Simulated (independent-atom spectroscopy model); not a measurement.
# X-ray reflectivity of C / Si

Model calculation of the specular X-ray reflectivity by Parratt recursion with Névot-Croce roughness and Henke factors; no beam divergence or background; θ is the grazing angle of incidence, not 2θ. Photon energy 6930.3 eV; layers from the top.

| layer | density (g/cm³) | thickness (nm) | roughness of its top (nm) |
| --- | --- | --- | --- |
| C | 1.92 | 4.94 | 0.73 |
| Si | 2.33 | substrate | 0.9 |

```tsv
θ (°)	log₁₀ R
0.1	0.00
0.15	-0.01
0.2	-0.02
0.25	-0.07
0.3	-1.05
0.35	-1.61
0.4	-2.03
0.45	-2.39
0.5	-2.69
0.55	-2.94
0.6	-3.13
0.65	-3.27
0.7	-3.38
0.75	-3.46
0.8	-3.54
0.85	-3.62
0.9	-3.70
0.95	-3.80
1	-3.90
1.05	-4.01
1.1	-4.13
1.15	-4.26
1.2	-4.40
1.25	-4.55
1.3	-4.70
1.35	-4.86
1.4	-5.01
1.45	-5.16
1.5	-5.31
1.55	-5.44
1.6	-5.55
1.65	-5.65
1.7	-5.73
1.75	-5.81
1.8	-5.89
1.85	-5.97
1.9	-6.05
1.95	-6.14
2	-6.24
2.05	-6.34
```

The reflectivity stays below one half from 0.3° on. Away from its ends the grid shows no minima deeper than 0.02 in log₁₀ R, and log₁₀ R is -6.3 at 2.05°.
